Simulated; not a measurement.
Starting cell, PbS (rock salt):

```xyz
4
Lattice="0.0000 6.0092 6.0092 3.0046 0.0000 3.0046 3.0046 3.0046 0.0000" Properties=species:S:1:pos:R:3 pbc="T T T"
Pb     0.0000     0.0000     0.0000
Pb     3.0046     3.0046     6.0092
S      3.0046     3.0046     3.0046
S      3.0046     6.0092     6.0092
```

The atoms are displaced by Q × the pattern below (from a DFPT mode at L = (0.5, 0.0, 0.0), largest move 1; Q in Å), at fixed cell. (q is in reciprocal vectors of the primitive cell; the cell shown is doubled to hold the pattern.)

```tsv
atom	x	y	z
Pb1	-0.577	0.577	0.577
Pb2	0.577	-0.577	-0.577
```

Atoms not listed stay in place.

Calculation: PBE (plane waves to 420 eV, PAW, scalar-relativistic). k mesh 5×10×10 (Γ-centred), Fermi-Dirac smearing 0.05 eV. Energies are smeared free energies. PbS was relaxed with its symmetry unable to fall. Spin-orbit coupling is left out, though Pb is heavy. The relaxation of PbS began in P3_121 and ended in this group. ΔE is measured from the undisplaced structure.

```tsv
Q (Å)	ΔE (meV/cell)
-0.180	withheld
-0.150	180.3
-0.120	115.6
-0.090	65.1
-0.060	29.0
-0.030	7.2
0.000	0.0
0.030	7.2
0.060	29.0
0.090	65.1
0.120	115.6
0.150	180.3
0.180	withheld
```

Problem. Fit an even polynomial form (powers 2, 4) to the given rows and predict ΔE at Q = 0.180.

Solution. Least squares on the 11 given rows: ΔE = (8053)·Q² + (-1762)·Q⁴, in meV/cell with Q in Å; root-mean-square residual 0.02 meV/cell. At 0.180 the fit gives 259.1 meV/cell; the calculation gives 259.1 meV/cell, the same to the digits shown. The quadratic term alone would give 260.9 meV/cell.

(For displaced atoms, the force is minus the slope of the energy, and its curvature is a force constant, which sets phonon frequencies.)
